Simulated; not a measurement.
**Sn, first-principles data**

Sn:
```cif
data_Sn2
_chemical_formula_sum 'Sn2'
_space_group_name_H-M_alt 'P63/mmc'
_space_group_IT_number 194
_space_group_name_Hall '-P 6c 2c'
_cell_length_a 3.28905
_cell_length_b 3.28905
_cell_length_c 5.60139
_cell_angle_alpha 90.000
_cell_angle_beta 90.000
_cell_angle_gamma 120.000
loop_
_atom_site_label
_atom_site_type_symbol
_atom_site_symmetry_multiplicity
_atom_site_Wyckoff_symbol
_atom_site_fract_x
_atom_site_fract_y
_atom_site_fract_z
_atom_site_occupancy
Sn1 Sn 2 d 0.66667 0.33333 0.25000 1
```

Space group P6_3/mmc (No. 194), hcp (Mg type); conventional cell a = b = 3.289 Å, c = 5.601 Å, α = β = 90.00°, γ = 120.00°.

Method: plane-wave PAW PBEsol. Geometry: relaxed at this level of theory. Other levels are named where they apply.

### Cell and energy

- Volume per atom = 26.24 Å³
- Density = 7.51 g/cm³

### Electronic structure

- Electronic character: metallic (no gap)
- Density of states at the Fermi level: 0.50 states/eV per atom (mean over ±0.08 eV)
- Gap with spin–orbit coupling: none (metallic)

### Mechanics

Bulk modulus (Birch–Murnaghan fit): 55.9 GPa
Pressure derivative B′: 4.9

### Phonons

* **Highest zone-centre frequency**: 92 cm⁻¹
* **Zone-centre stability**: no imaginary mode at Γ

The start of the workflow was typed in or built on a structure type; neither database checked (COD, Materials Project) lists it. It is not the phase usual at ambient conditions (space group No. 141). The cell was relaxed with PBEsol under the symmetry of its start. As this level gives no gap, phonon frequencies hold no LO–TO term and depend on the k-mesh and smearing (Fermi–Dirac, 0.1 eV here). Axis ratios of metals converge slowly with the k-mesh, so a and c are less sure than the volume. On the denser mesh and wider smearing of the elastic run this cell carries a stress of 0.8 GPa. Spin–orbit coupling is left out wherever it is not named.

Potentials: the earlier of the program's two PAW sets. The files were generated under PBE; for other functionals the program regenerates the frozen cores, and for LDA and PBEsol the local potential too.
